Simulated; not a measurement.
Problem. TiAl3 in space group I4/mmm (No. 139; Al on 2b, Al on 4d, Ti on 2a) is relaxed with r²SCAN in a plane-wave PAW code. What lattice parameters of the conventional cell result?

Solution. a = 3.824 Å, c = 8.563 Å.

The r²SCAN relaxation kept the symmetry of its start; of distortions, only those at the zone centre were tested. The run is not spin-polarised. Axis ratios of metals converge slowly with the k-mesh, so a and c are less sure than the volume.

Potentials: the later of the program's two PAW sets.
